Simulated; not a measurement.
This run works on a generated trial structure, not on a known crystal.

Input and command of a plane-wave DFT calculation:

```yaml
crystal:
  lattice:
    - [4.2494852345, 0.0, 0.0]
    - [0.0, 4.125872936, 0.0]
    - [-0.0683694943, 0.0, 6.3782386725]
  atoms:
    - { symbol: La, position: [0.2472496071, 0.25, 0.3124054141] }
    - { symbol: La, position: [0.7527503929, 0.75, 0.6875945859] }
    - { symbol: O, position: [0.7494954548, 0.25, 0.4821957953] }
    - { symbol: O, position: [0.2505045452, 0.75, 0.5178042047] }
    - { symbol: O, position: [0.094072602, 0.25, 0.9021061055] }
    - { symbol: O, position: [0.905927398, 0.75, 0.0978938945] }
    - { symbol: O, position: [0.4093595814, 0.25, 0.9040896147] }
    - { symbol: O, position: [0.5906404186, 0.75, 0.0959103853] }
basis:
  ecutwfc: 420
kpoints:
  mp_grid: { grid: [8, 8, 6] }
hamiltonian:
  xc: pbe
scf:
  occupations: { method: gaussian, width: 0.1 }
output:
  forces: true
  stress: true
  eigenvalues: true
  write_density: true
  write_potential: true
  elf: true
  volumetric_format: npy
relax:
  adjacent_minimum: "off"
  f_tol: 0.01
  max_steps: 80
  cell: { stress_tol: 0.05 }
```

```bash
dft run input.yaml --threads 1 --pin off --max-ram 2560MiB --backend cpu --events-out ev --progress --plain --runs-dir out
```

Processor: Intel(R) Xeon(R) Platinum 8375C CPU @ 2.90GHz (Ice Lake), 1 thread, on a host shared with other jobs.

How long does it run, and how much memory does it take?

About 3.9 min, peak memory 0.74 GiB. It solves 37 bands at 130 k points (after reduction by symmetry) with about 2187 plane waves (on the last cell), in 58 SCF iterations over 8 ionic steps.
